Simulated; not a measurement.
Input file for the program:

Input:
```yaml
crystal:
  lattice:
    - [3.985812186, 0.0, 0.0]
    - [0.0, 3.985812186, 0.0]
    - [0.0, 0.0, 4.1997978492]
  atoms:
    - { symbol: Ti, position: [0.5, 0.5, 0.4575418041] }
    - { symbol: Ba, position: [0.0, 0.0, 0.9403614271] }
    - { symbol: O, position: [0.5, 0.5, 0.8891013378] }
    - { symbol: O, position: [0.5, 0.0, 0.4094977155] }
    - { symbol: O, position: [0.0, 0.5, 0.4094977155] }
kpoints:
  mp_grid: { grid: [7, 7, 7] }
  band_path:
    path:
      - [[0.0, 0.0, 0.0], [0.0, 0.5, 0.0], [0.5, 0.5, 0.0], [0.0, 0.0, 0.0], [0.0, 0.0, 0.5], [0.0, 0.5, 0.5], [0.5, 0.5, 0.5], [0.0, 0.0, 0.5]]  # Γ-X-M-Γ-Z-R-A-Z
      - [[0.0, 0.5, 0.0], [0.0, 0.5, 0.5]]  # X-R
      - [[0.5, 0.5, 0.0], [0.5, 0.5, 0.5]]  # M-A
      - [VBM, CBM]
    npoints: 12
basis: { xc_grid: 2 }
hamiltonian:
  xc: pbe
  pseudopotentials: { kind: paw }
scf:
  n_extra_bands: 10
  convergence: { dr2_threshold: 0.0000000001 }
  occupations: { method: fixed }
checkpoint: { write: static.run }
output:
  forces: true
  stress: true
  eigenvalues: true
  cutoff_correction: 700 eV
  dos:
    e_range: [-15.0, 12.0]
    de: 0.05
    nscf_kmesh: { grid: [11, 11, 10] }
    projected: { site_lists: { cell: [Ba, O, Ti] } }
```

Output (shortened):

```
Pseudopotential: Ti, paw, valence charge 12
Pseudopotential: Ba, paw, valence charge 10
Pseudopotential: O, paw, valence charge 6
Functional definition: PBE
Crystal: 5 atoms, lattice volume = 66.721 Å³
Basis set: ecut = 420 eV, 1303 PW (Γ), exchange–correlation on 54×54×60 points (8 copies of the dense FFT grid, shifted against one another)
Bands: 30, of which v1, the nominal top of the filled ones, is band 20 counted from 1 (19 counted from 0)
Symmetry: 8 space group operations
Space group: P4mm (ITA 99), of the structure as read, at distance tolerance 4.1e-5 Å
k-points: 40 of 343 (time reversal used)
SCF iter   1: F=—  HF=-10159.618811 eV  |F-HF|=—  |Δ(HF+E_count)|=         —  Δρ=1.51e-3  dr2=1.05e-3  ethr=1.77e-3  ⟨swp⟩=4.8  Hψ=4906  notcnv=0  defer=284
preconditioner: auto → Resta (q_TF=auto, 2.505 Å⁻¹)
SCF iter   2: F=—  HF=-10159.619216 eV  |F-HF|=—  |Δ(HF+E_count)|=   4.06e-4  Δρ=8.61e-4  dr2=3.13e-4  ethr=2.63e-6  ⟨swp⟩=2.1  Hψ=2396  notcnv=0  defer=318
SCF iter   3: F=—  HF=-10159.619286 eV  |F-HF|=—  |Δ(HF+E_count)|=   6.91e-5  Δρ=4.33e-4  dr2=5.18e-5  ethr=7.83e-7  ⟨swp⟩=2.0  Hψ=1455  notcnv=0  defer=315
SCF iter   4: F=—  HF=-10159.619072 eV  |F-HF|=—  |Δ(HF+E_count)|=   2.13e-4  Δρ=2.00e-4  dr2=2.33e-5  ethr=1.30e-7  ⟨swp⟩=2.0  Hψ=1591  notcnv=0  defer=261
SCF iter   5: F=—  HF=-10159.619073 eV  |F-HF|=—  |Δ(HF+E_count)|=   4.70e-7  Δρ=4.18e-5  dr2=1.33e-6  ethr=5.81e-8  ⟨swp⟩=2.0  Hψ=1406  notcnv=0  defer=217
SCF iter   6: F=—  HF=-10159.619079 eV  |F-HF|=—  |Δ(HF+E_count)|=   6.51e-6  Δρ=1.97e-5  dr2=2.71e-7  ethr=3.32e-9  ⟨swp⟩=2.2  Hψ=1773  notcnv=0  defer=202
SCF iter   7: F=—  HF=-10159.619079 eV  |F-HF|=—  |Δ(HF+E_count)|=   1.52e-7  Δρ=6.99e-6  dr2=3.10e-8  ethr=6.79e-10  ⟨swp⟩=2.4  Hψ=1557  notcnv=0  defer=202
SCF iter   8: F=—  HF=-10159.619079 eV  |F-HF|=—  |Δ(HF+E_count)|=   1.56e-8  Δρ=1.55e-6  dr2=1.67e-9  ethr=7.75e-11  ⟨swp⟩=2.1  Hψ=1542  notcnv=0  defer=202
SCF iter   9: F=-10159.619079 eV  HF=-10159.619079 eV  |F-HF|=2.91e-11  |Δ(HF+E_count)|=   1.36e-9  Δρ=2.49e-7  dr2=4.04e-11  ethr=1.00e-12  ⟨swp⟩=11.9  Hψ=9071  notcnv=0
SCF 1 converged in 9 iterations: F = -10159.619079 eV  dr2 = 4.04e-11
NSCF: frozen V_eff on 40 k-points
NSCF: frozen V_eff on 40 k-points
NSCF: frozen V_eff on 40 k-points
NSCF: frozen V_eff on 38 k-points
NSCF: frozen V_eff on 14 k-points
NSCF: frozen V_eff on 10 k-points
NSCF: frozen V_eff on 10 k-points
NSCF: frozen V_eff on 10 k-points
NSCF: frozen V_eff on 5 k-points
NSCF: frozen V_eff on 124 k-points
NSCF: frozen V_eff on 126 k-points
SCF converged after 9 iterations
Free energy (F): -10159.619079 eV
Harris-Foulkes:  -10159.619079 eV  (|F-HF|=2.91e-11)
Internal energy: -10159.619079 eV  (E = F + TS)
E sigma→0 (E₀):  -10159.619079 eV
Estimated correction to a cutoff of 700 eV: -0.019886 eV
Fermi energy:    9.874913 eV
--- Per-component energies (eV) ---
  E_band       = -161.497653
  E_kinetic    = 968.611258
  E_local      = -2177.544564  (includes V_loc(G=0)·N_el)
  E_nonlocal   = 203.755246
  E_hartree    = 849.089603
  E_xc         = -490.887209
  E_vxc        = -545.312284  (∫ρ·V_xc dr)
  E_paw        = -6744.629379  (= ΣΔE_a)
  E_vpaw       = -309.193922  (= ΣTr[D̂ρ^β])
  E_aug_tail   = 0.007429  (compensation charges beyond the density's cutoff)
  E_ewald      = -2768.021464
  E_smearing   =  0.000000  (= −TS)
  E_closure    =  0.000000  (closes the sum)
  Σ components = -10159.619079   (vs F -10159.619079, Δ=0.00e0)
  [band-id]    e_kinetic+e_local+e_nonlocal+2·e_hartree+e_vxc+e_vpaw+e_augmentation_tail = -161.497631   (vs E_band -161.497653, Δ=2.26e-5)
--- Forces (eV/Å), atoms counted from 1 ---
  atom   1  Ti     0.00000000     0.00000000     0.00624552
  atom   2  Ba     0.00000000     0.00000000    -0.00107874
  atom   3  O      0.00000000     0.00000000    -0.00250990
  atom   4  O      0.00000000     0.00000000    -0.00133697
  atom   5  O      0.00000000     0.00000000    -0.00133697
  max |Σ_I F_I| component: 1.71e-5 eV/Å
--- Stress (GPa, compression-positive) ---
       -0.010717       0.000000       0.000000
        0.000000      -0.010717       0.000000
        0.000000       0.000000       0.011238
  P = ⅓ Tr σ = -0.0034 GPa (-0.034 kbar)
--- Band table (eV; the first three rows and the last of 40) ---
  k-point 0: bands = ["-46.5896", "-22.9354", "-22.8000", "-22.8000", "-15.0493", "-6.9960", "-6.4185", "-6.2549", "-0.2658", "-0.1901", "-0.1901", "7.4245", "7.5469", "7.5469", "8.2391", "8.2391", "8.6296", "9.0791", "9.4299", "9.4299", "11.8180", "12.4480", …
  k-point 1: bands = ["-46.5895", "-22.9408", "-22.7998", "-22.7998", "-15.0353", "-7.0014", "-6.4232", "-6.2509", "-0.1810", "-0.1715", "-0.1715", "7.1288", "7.4897", "7.4897", "8.1274", "8.1274", "8.5000", "8.8159", "9.4020", "9.4020", "11.8358", "12.6422", …
  k-point 2: bands = ["-46.5893", "-22.9530", "-22.7994", "-22.7994", "-15.0036", "-7.0552", "-6.3841", "-6.2420", "-0.1287", "-0.1287", "0.0086", "6.5115", "7.3376", "7.3376", "7.9369", "7.9369", "8.2384", "8.3289", "9.3329", "9.3329", "11.8766", "13.0649", …
  k-point 39: bands = ["-46.5874", "-22.9570", "-22.8459", "-22.8458", "-14.8345", "-6.4096", "-6.1201", "-6.0730", "-0.8526", "-0.8008", "-0.6075", "5.6098", "6.2444", "6.3242", "7.1678", "7.3350", "7.3889", "9.3996", "9.4451", "9.8699", "13.8868", …
```

Cost: very roughly 50 core-seconds on shared cores.

The PBE relaxation kept the symmetry of its start. The run is not spin-polarised. Spin–orbit coupling is left out wherever it is not named.

Potentials: the later of the program's two PAW sets.

The program is a plane-wave DFT code.
